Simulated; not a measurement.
All numbers below come from DFT PBE, scalar-relativistic, plane waves, PAW. All cells share a 420 eV cutoff and Γ-centred k meshes spaced about 0.3 Å⁻¹ or finer (0.25 for metals, 2π included). No spin polarisation.

A search for CdTe2Pb3 relaxed 23 candidates briefly (structure types from databases with the species swapped and random cells on Wyckoff sites, of up to 6 atoms) and refined the best few, then tested the leader with random kicks.

Formation energies are uncorrected and refer to the elements' standard structures at the same level.

Question: What is the best cell found for CdTe2Pb3?

Answer: Space group C2/m (No. 12), monoclinic, a = 6.488 Å, b = 6.461 Å, c = 9.884 Å, β = 102.4°. Cd is surrounded by 6 Pb at 3.23–3.24 Å; around Te lie 6 Pb at 3.20–3.32 Å; Pb on a site of symmetry 2/m is surrounded by 4 Cd at 3.23–3.24 Å and 2 Te at 3.32 Å; Pb on a site of symmetry m has 5 Te at 3.20–3.29 Å and 1 Cd at 3.23 Å. It came from a cell built on the sites of a database cell of Mn3CoAs2 (P-4m2), after a further fall when its atoms were moved at random. Its energy over the elements is −0.17 eV/atom, and it has no gap on the mesh. Its phonons weren't computed.

Space group C2/m (No. 12). a = 6.488 Å, b = 6.461 Å, c = 9.884 Å, α = 90.00°, β = 102.42°, γ = 90.00°
```json
{"atom": "Cd", "site": "2b", "symmetry": "2/m", "x": "0.0000", "y": "0.5000", "z": "0.0000"}
{"atom": "Te", "site": "4i", "symmetry": "m", "x": "0.7046", "y": "0.5000", "z": "0.3383"}
{"atom": "Pb", "site": "2a", "symmetry": "2/m", "x": "0.0000", "y": "0.0000", "z": "0.0000"}
{"atom": "Pb", "site": "4i", "symmetry": "m", "x": "0.7916", "y": "0.5000", "z": "0.6719"}
```

It is the lowest that this search found, not a proven ground state; larger cells weren't tried, and a mixture of other phases may lie lower. These runs have no spin–orbit coupling, which can matter for Pb and Te. The reference form of Te is held partly by dispersion forces, which this level lacks. The runs of the search kept here took about 360 CPU minutes on Arm Neoverse V1, a shared host. Some types were kept out of the candidates beforehand, so the set may lack a known form.
